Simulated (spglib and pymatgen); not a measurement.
Space group Pm-3m (No. 221); a = b = c = 3.3013 Å, α = β = γ = 90.00°

| atom | site | symmetry | x | y | z |
|---|---|---|---|---|---|
| Li | 1b | m-3m | 0.5000 | 0.5000 | 0.5000 |
| Hg | 1a | m-3m | 0.0000 | 0.0000 | 0.0000 |

The cell is strained by -3 % along [100]; perpendicular directions and fractional coordinates are kept.

Q: Which space group has the crystal after this change?

A: Tetragonal, point group 4/mmm (order 16, from 48), Pearson symbol tP2. Sites in one of the equivalent settings:

Space group P4/mmm (No. 123); a = 3.301 Å, b = 3.301 Å, c = 3.202 Å, α = 90.00°, β = 90.00°, γ = 90.00°

```
atom  site  symmetry       x       y       z
----  ----  --------  ------  ------  ------
Li      1d     4/mmm  0.5000  0.5000  0.5000
Hg      1a     4/mmm  0.0000  0.0000  0.0000
```

The structure is the DFT-relaxed one (GGA, GGA+U or r2SCAN) of Materials Project entry mp-2012. (spglib and pymatgen; tolerance 0.01 Å.)
